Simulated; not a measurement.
hypothetical TaGe$_{2}$ (fluorite)

```xyz
3
Lattice="0.0000 3.1369 3.1369 3.1369 0.0000 3.1369 3.1369 3.1369 0.0000" Properties=species:S:1:pos:R:3 pbc="T T T"
Ta     0.0000     0.0000     0.0000
Ge     1.5685     1.5685     1.5685
Ge     4.7054     4.7054     4.7054
```

The slice is a {100} plane (indices of the conventional cell) through the point (0.750, 0.750, 0.750) (fractional), spanned by u = [100] and v = [0 1 -1] in vectors of this cell: u (4.44 Å) and v (4.44 Å, at 90° to u). It covers one period; positions are fractions (u, v).

Calculation: PBE (plane waves to 420 eV, PAW, scalar-relativistic). k mesh 13×13×13. These are valence fields of a PAW run, semicore shells included where kept as valence: close to a nucleus they are smooth pseudo fields. Spin-orbit coupling is left out, though Ta is heavy. TaGe2 is run without spin polarisation. TaGe2 was placed on the fluorite prototype; in this space group it isn't among the measured cells at hand, so it is a hypothetical phase, unless it forms under other conditions. TaGe2 was relaxed with its symmetry unable to fall.

**Question.** Sketch the electron localisation function (ELF) on this plane as a map.

**Answer.** 
```
|xxxx.+##@@%*=:.   .:=*%@@##+.xxx|
|xxxx-+##@@%*=:.. ..:=*%@@##+-xxx|
|xxx:=*#%@@#+=-:::::-=+#@@%#*=:xx|
|..-=**#%@%#+=========+#%@%#**=-.|
|=++**#%%%#**++*****++**#%%%#**++|
|*####%%%%#**##%%%%%##**#%%%%####|
|###%%%%%####%@@@@@@@%####%%%%%##|
|@@@@@%%###%%@@@@@@@@@%%###%%@@@@|
|@@@@%####%%%%%#####%%%%%####%@@@|
|%%%##**#%%%%####*####%%%%#**##%%|
|***++**#%%%#**++=++**#%%%#**++**|
|=====+#%@%#**=-...-=**#%@%#+====|
|:::-=+#@@%#*=:xxxxx:=*#%@@#+=-::|
| ..:=*%@@##+-xxxxxxx-+##@@%*=:..|
|  .:=*%@@##+.xxxxxxx.+##@@%*=:. |
|   :=*%@@#*=.xxxxxxx.=*#@@%*=:  |
|  .:=*%@@##+.xxxxxxx.+##@@%*=:. |
| ..:=*%@@##+-xxxxxxx-+##@@%*=:..|
|:::-=+#@@%#*=:xxxxx:=*#%@@#+=-::|
|=====+#%@%#**=-...-=**#%@%#+====|
|***++**#%%%#**++=++**#%%%#**++**|
|%%%##**#%%%%####*####%%%%#**##%%|
|@@@@%####%%%%%#####%%%%%####%@@@|
|@@@@@%%###%%@@@@@@@@@%%###%%@@@@|
|###%%%%%####%@@@@@@@%####%%%%%##|
|*####%%%%#**##%%%%%##**#%%%%####|
|=++**#%%%#**++*****++**#%%%#**++|
|..-=**#%@%#+=========+#%@%#**=-.|
|xxx:=*#%@@#+=-:::::-=+#@@%#*=:xx|
|xxxx-+##@@%*=:.. ..:=*%@@##+-xxx|
|xxxx.+##@@%*=:.   .:=*%@@##+.xxx|
|xxxx.=*#@@%*=:     :=*%@@#*=.xxx|
```
Scale: ten equal steps from 0.12 (start of ' ') to 0.52 (end of '@'), in the order ' .:-=+*#%@'. Values: electron localisation function (ELF). The map has 32 points along u (one character each, u = 0 at the left) and 32 along v (v = 0 in the bottom row). Points within 0.5 Å of a nucleus are blanked (x), as the pseudised field means little there.
